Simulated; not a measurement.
Consider the following.

VN:
```yaml
crystal:
  lattice:
    - [2.71739, 0.00000, 0.00000]
    - [-1.35869, 2.35333, 0.00000]
    - [0.00000, 0.00000, 5.26034]
  atoms:
    - { symbol: V, position: [0.00000, 0.00000, 0.00000] }
    - { symbol: V, position: [0.00000, 0.00000, 0.50000] }
    - { symbol: N, position: [0.66667, 0.33333, 0.75000] }
    - { symbol: N, position: [0.33333, 0.66667, 0.25000] }
```

This is the PBEsol-relaxed structure.

Q: All from the unnamed program at the PBEsol level (PAW), unless another level is named. Estimate the electronic character.

A: metallic (no gap).

Q: Give the density of states at the Fermi level.

A: 0.51 states/eV per atom (mean over ±0.08 eV).

Q: Give the formation energy from the elements (no fitted shifts).

A: -1.25 eV/atom.

Space group P6_3/mmc (NiAs type). The workflow started from a Materials Project entry (that database holds measured and hypothetical structures alike); the Crystallography Open Database copy checked does not list it. It is not the phase usual at ambient conditions (space group No. 225). The cell was relaxed with PBEsol under the symmetry of its start; its stability against distortions is not shown here. The run is not spin-polarised. The references are the lowest solids computed at this level, not always the standard phases (solids in place of the gases).

Potentials: the later of the program's two PAW sets.
